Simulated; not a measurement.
# PaMn (CsCl-type structure)

Level of theory: DFT, PBE, scalar-relativistic, collinear spin; plane waves to 420 eV with PAW datasets, Γ-centred 10×10×10 mesh, 0.05 eV Gaussian smearing. The datasets are the program's generated set soft_2.

```yaml
crystal:
  lattice:
    - [3.32396, 0.00000, 0.00000]
    - [0.00000, 3.32396, 0.00000]
    - [0.00000, 0.00000, 3.32396]
  atoms:
    - { symbol: Pa, position: [0.00000, 0.00000, 0.00000] }
    - { symbol: Mn, position: [0.50000, 0.50000, 0.50000] }
```

The cell came from substitution into a structure type; no database entry of this phase was matched, which doesn't show that none exists.

Magnetic state: ferromagnetic, site spin moments Mn 0.17 μB.

Cell and atoms are those of this level's equilibrium.

Path: Γ–X–M–Γ–R–X | R–M, with Γ = (0.000, 0.000, 0.000), X = (0.000, 0.500, 0.000), M = (0.500, 0.500, 0.000), R = (0.500, 0.500, 0.500) in reciprocal vectors of the calculation's cell.

Q: Is it a metal or an insulator, and if it has a gap, where are the band edges on this path?

A: A metal: bands cross the Fermi level.

Levels between -6 and 6 eV from the Fermi level at the path's named points:
```tsv
point	spin	below E_F (eV)	above E_F (eV)
Γ	up	-5.99 -3.68 -3.68 -0.53 -0.53 -0.53	1.01 1.01 1.01 1.32 1.32 1.32 1.82 2.02 2.02
Γ	down	-5.99 -3.63 -3.63 -0.41 -0.41 -0.41	0.99 0.99 0.99 1.31 1.31 1.31 1.79 2.13 2.13
X	up	-3.06 -2.44 -0.91 -0.86 -0.81 -0.81 -0.73 -0.22	1.89 1.89 1.98 1.98 2.00 2.50 2.50 2.62 2.75
X	down	-3.08 -2.35 -0.84 -0.77 -0.76 -0.72 -0.72 -0.14	1.88 1.88 1.96 1.96 2.05 2.51 2.51 2.65 2.80
M	up	-4.69 -2.90 -1.69 -1.69	0.13 0.13 0.41 0.63 1.07 1.39 1.39 2.14 2.30 2.73 5.07 5.07 5.94 5.94
M	down	-4.67 -2.86 -1.61 -1.61	0.11 0.11 0.60 0.79 1.04 1.37 1.37 2.12 2.28 2.79 5.07 5.07 5.97 5.97
R	up	-2.60 -2.60 -2.60 -0.32 -0.22 -0.22 -0.22	0.45 0.45 1.27 1.27 1.27 1.97 1.97 1.97
R	down	-2.61 -2.61 -2.61 -0.33 -0.09 -0.09 -0.09	0.65 0.65 1.25 1.25 1.25 1.94 1.94 1.94
```

For elements this heavy, spin–orbit coupling would shift levels and gaps; it isn't included here. Site moments are of spin, integrated over atomic spheres. A displaced or strained copy of the relaxed cell lay 0.5 meV/atom lower, so on this mesh the structure isn't a minimum; in a metal a finer mesh can change so small a difference.

Time and hardware: of two timed runs behind this (inputs of 2 atoms), the shorter needed 32 s of wall time and the longer 48 s, on 2 threads (processor not recorded). Of these: PBE single point, 48 s. The program was a development build.
